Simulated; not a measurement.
An input:

Input:
```yaml
crystal:
  lattice:
    - [8.8043184158, 0.0, 0.0]
    - [-4.4021592079, 7.6247634111, 0.0]
    - [0.0, 0.0, 6.439779993]
  atoms:
    - { symbol: Lu, position: [0.7640786183, 0.7640786183, 0.75] }
    - { symbol: Lu, position: [0.2359213817, 0.2359213817, 0.25] }
    - { symbol: Lu, position: [0.0, 0.7640786183, 0.25] }
    - { symbol: Lu, position: [0.0, 0.2359213817, 0.75] }
    - { symbol: Lu, position: [0.2359213817, 0.0, 0.75] }
    - { symbol: Lu, position: [0.7640786183, 0.0, 0.25] }
    - { symbol: Lu, position: [0.6666666667, 0.3333333333, 0.0] }
    - { symbol: Lu, position: [0.3333333333, 0.6666666667, 0.0] }
    - { symbol: Lu, position: [0.3333333333, 0.6666666667, 0.5] }
    - { symbol: Lu, position: [0.6666666667, 0.3333333333, 0.5] }
    - { symbol: Pb, position: [0.3939531646, 0.3939531646, 0.75] }
    - { symbol: Pb, position: [0.6060468354, 0.6060468354, 0.25] }
    - { symbol: Pb, position: [0.0, 0.3939531646, 0.25] }
    - { symbol: Pb, position: [0.0, 0.6060468354, 0.75] }
    - { symbol: Pb, position: [0.6060468354, 0.0, 0.75] }
    - { symbol: Pb, position: [0.3939531646, 0.0, 0.25] }
kpoints:
  mp_grid: { grid: [6, 6, 7] }
  band_path:
    path:
      - [[0.0, 0.0, 0.0], [0.5, 0.0, 0.0], [0.3333333333, 0.3333333333, 0.0], [0.0, 0.0, 0.0], [0.0, 0.0, 0.5], [0.5, 0.0, 0.5], [0.3333333333, 0.3333333333, 0.5], [0.0, 0.0, 0.5]]  # Γ-M-K-Γ-A-L-H-A
      - [[0.5, 0.0, 0.5], [0.5, 0.0, 0.0]]  # L-M
      - [[0.3333333333, 0.3333333333, 0.5], [0.3333333333, 0.3333333333, 0.0]]  # H-K
    npoints: 7
hamiltonian:
  xc: r2scan
  pseudopotentials: { kind: paw }
scf:
  n_extra_bands: 32
  convergence: { dr2_threshold: 0.0000000001 }
  occupations: { method: gaussian, width: 0.1 }
checkpoint: { write: metal.run }
output:
  forces: true
  stress: true
  eigenvalues: true
  cutoff_correction: 700 eV
  dos:
    e_range: [-15.0, 12.0]
    de: 0.05
    nscf_kmesh: { grid: [8, 8, 10] }
    projected: { site_lists: { cell: [Lu, Pb] } }
```

How many symmetry operations and irreducible k-points will the run report?

24 operations, 28 of 252 k-points.

With a cutoff of 500 eV, how many plane waves at Γ?

10949.

It took about 18 core-minutes (a rough figure) on shared server cores.

Space group P6_3/mcm. The workflow started from a Materials Project entry (that database holds measured and hypothetical structures alike); the Crystallography Open Database copy checked does not list it. Whether it is the stable phase at ambient conditions was not checked. The cell was relaxed with r²SCAN under the symmetry of its start; its stability against distortions is not shown here. Spin–orbit coupling is left out wherever it is not named.

Potentials: the later of the program's two PAW sets.

The program is a plane-wave DFT code.
